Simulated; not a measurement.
KIO3 in space group R3m (No. 160; K on 3a, I on 3a, O on 9b) at seven volumes, the unnamed program at the PBEsol level (PAW), shape and atoms relaxed at each. One row is withheld.

| V (Å³/atom) | P (GPa) | gap on the k-mesh (eV) |
|---|---|---|
| 15.650 | 3.60 | 1.71 |
| 16.166 | 2.09 | 1.87 |
| 16.682 | ? | ? |
| 17.198 | 0.00 | 2.16 |
| 17.713 | -0.71 | 2.30 |
| 18.229 | -1.20 | 2.42 |
| 18.745 | -1.57 | 2.54 |

### Question
Fit the shown pressures and predict the withheld one.

### Answer
Third-order Birch–Murnaghan: P = (3/2)B₀(x^(7/2) − x^(5/2))[1 + (3/4)(B′ − 4)(x − 1)] with x = (V₀/V)^(2/3). Least squares on the six rows gives V₀ = 17.194 Å³/atom, B₀ = 26.34 GPa, B′ = 8.23. At V = 16.682, x = 1.0204 and P = 0.90 GPa. The run itself gave 0.91 GPa.

### Question
Do the same for the gap.

### Answer
A parabola in y = ln(V/V₀) gives E_g = 2.16 + (4.6)y + (-2)y² eV; at y = -0.0302 that is 2.02 eV. The run gave 2.01 eV.

The first step of the workflow began from a Materials Project structure, measured or hypothetical; the Crystallography Open Database files this formula in space group No. 160, but the cells were not matched. Its standing as an ambient phase is unchecked. The PBEsol relaxation kept the symmetry of its start; whether a distortion lowers the energy is not shown. Spin–orbit coupling is left out wherever it is not named.

Potentials: the later of the program's two PAW sets.
